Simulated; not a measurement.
NiN$_{2}$:
```xyz
6
Lattice="4.5169 0.0000 0.0000 0.0000 4.5169 0.0000 0.0000 0.0000 2.5978" Properties=species:S:1:pos:R:3 pbc="T T T"
Ni     2.2584     2.2584     0.0000
Ni     0.0000     0.0000     0.0000
N      4.0955     1.8371     1.2989
N      0.4213     2.6798     1.2989
N      2.6798     4.0955     1.2989
N      1.8371     0.4213     1.2989
```
The run is spin-polarised; the two Ni atoms carry small parallel moments, and the total is 0.47 μB per cell.

Relaxed with PBE.

Which orbitals make up the states near the Fermi level in PBE (plane waves, PAW)?

Within 0.5 eV of the Fermi level: Ni 3d 83 %, N 2p 12 %. Projections are on Löwdin-orthogonalised atomic valence shells; empty p or d shells of many metals are not among them.

Tabulate the density of states.

States/eV per cell of 6 atoms, in 0.25 eV bins, energy from the Fermi level.

```tsv
E (eV)	total	Ni 3d	N 2p	N 2s
-7.85	2.07	0.12	1.72	0.17
-7.60	2.81	0.19	2.31	0.24
-7.35	2.57	0.19	2.06	0.25
-7.10	2.26	0.19	1.78	0.23
-6.85	1.77	0.18	1.42	0.15
-6.60	3.27	0.30	2.61	0.30
-6.35	2.51	0.26	1.97	0.23
-6.10	1.98	0.21	1.54	0.18
-5.85	2.33	0.27	1.77	0.23
-5.60	2.52	0.30	1.89	0.27
-5.35	2.22	0.28	1.63	0.25
-5.10	1.74	0.22	1.30	0.19
-4.85	2.51	0.29	1.90	0.29
-4.60	4.49	0.43	3.53	0.47
-4.35	2.18	0.18	1.73	0.22
-4.10	0.43	0.05	0.34	0.00
-3.85	0.25	0.07	0.13	0.00
-3.60	0.27	0.10	0.12	0.00
-3.35	0.41	0.17	0.17	0.00
-3.10	0.81	0.37	0.32	0.00
-2.85	1.35	0.69	0.50	0.01
-2.60	2.83	1.68	0.93	0.01
-2.35	4.96	3.43	1.28	0.03
-2.10	5.28	3.87	1.20	0.04
-1.85	3.83	2.77	0.90	0.05
-1.60	4.54	3.63	0.76	0.05
-1.35	8.64	7.53	0.90	0.06
-1.10	9.17	8.24	0.74	0.08
-0.85	10.00	9.09	0.70	0.11
-0.60	11.47	10.25	0.91	0.19
-0.35	10.28	9.01	0.90	0.28
-0.10	6.07	4.99	0.71	0.29
0.15	1.88	1.34	0.39	0.10
0.40	1.49	0.85	0.51	0.04
0.65	1.85	0.86	0.82	0.03
0.90	3.23	1.41	1.48	0.06
1.15	3.28	1.24	1.62	0.07
1.40	2.00	0.53	1.21	0.05
1.65	1.60	0.35	1.07	0.04
1.90	1.31	0.28	0.90	0.03
2.15	1.40	0.28	0.99	0.03
2.40	1.54	0.29	1.12	0.03
2.65	1.68	0.29	1.26	0.02
2.90	1.87	0.29	1.45	0.02
3.15	2.24	0.30	1.81	0.02
3.40	3.04	0.32	2.63	0.02
3.65	1.83	0.18	1.61	0.01
3.90	1.05	0.08	0.95	0.00
4.15	0.30	0.03	0.27	0.00
4.40	0.00	0.00	0.00	0.00
4.65	0.00	0.00	0.00	0.00
```

Space group P4/mbm. The start of the workflow was typed in or built on a structure type; neither database checked (COD, Materials Project) lists it. Its standing as an ambient phase is unchecked. The cell was relaxed with PBE under the symmetry of its start; whether a distortion lowers the energy is not shown. The final state is ferromagnetic, the only order run, not a proven ground state. The volume moved by 33 % from the start of the relaxation. Its formation energy is positive at this level, so the cell may be metastable or incomplete. No Hubbard U is applied.

Potentials: the earlier of the program's two PAW sets.
